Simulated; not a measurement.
SnSb:
```xyz
2
Lattice="0.0000 3.0948 3.0948 3.0948 0.0000 3.0948 3.0948 3.0948 0.0000" Properties=species:S:1:pos:R:3 pbc="T T T"
Sn     0.0000     0.0000     0.0000
Sb     3.0948     3.0948     3.0948
```

Relaxed with PBE. Special points in fractions of this cell's reciprocal vectors: Γ (0.000, 0.000, 0.000); X (0.500, 0.000, 0.500); U (0.625, 0.250, 0.625); K (0.375, 0.375, 0.750); L (0.500, 0.500, 0.500); W (0.500, 0.250, 0.750).

### Question
List the band energies nearest the Fermi level at these points for DFT-PBE with PAW potentials.

### Answer
In eV from the Fermi level; about four levels below and three above (degenerate sets whole), none deeper than 8.9 eV; points with the same levels are listed once.

```csv
k,below,above
Γ,-2.60 -0.75 -0.75 -0.75,4.48 4.48 4.48
X,-5.55 -4.95 -2.78 -2.78,2.63 6.63 6.63
U,-6.91 -4.50 -2.20 -1.64,4.41 4.41 5.17
L,-7.92 -0.15 -0.15,0.93 0.93 1.22
W,-8.72 -6.89 -4.09 -4.09,0.93 1.72 5.69 5.69
```

Space group Fm-3m (rock salt). The workflow started from an entry of the Crystallography Open Database (COD), which files this formula under 2 space groups. Its standing as an ambient phase is unchecked. The cell was relaxed with PBE under the symmetry of its start; whether a distortion lowers the energy is not shown. Scalar-relativistic: spin–orbit coupling is off unless named, which matters more the heavier the elements.

Potentials: the later of the program's two PAW sets.
